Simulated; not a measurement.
A starting guess for P:

```xyz
4
Lattice="1.6568 -5.2390 0.0000 1.6568 5.2390 0.0000 0.0000 0.0000 4.3763" Properties=species:S:1:pos:R:3 pbc="T T T"
P      1.6568     1.0654     2.5407
P      1.6568    -1.0654     1.8356
P      1.6568    -4.1736     4.0237
P      1.6568     4.1736     0.3526
```

Q: What pressure and largest force component does DFT-PBE+D3(BJ) with PAW potentials find here?

A: -1.0 GPa and 0.11 eV/Å.

Q: Cell and atoms are relaxed under the start's symmetry. What changes?

A: The volume shrinks by 7.4 % and the energy changes by -9 meV/atom; space group Cmce. Structure at the end of this first relaxation, on a coarse k-mesh:
```xyz
4
Lattice="1.6600 -5.0810 0.0000 1.6600 5.0810 0.0000 0.0000 0.0000 4.1696" Properties=species:S:1:pos:R:3 pbc="T T T"
P      1.6600     1.0840     2.3843
P      1.6600    -1.0840     1.7852
P      1.6600    -3.9970     3.8700
P      1.6600     3.9970     0.2995
```

The PBE+D3(BJ) relaxation kept the symmetry of its start.

Potentials: the later of the program's two PAW sets.
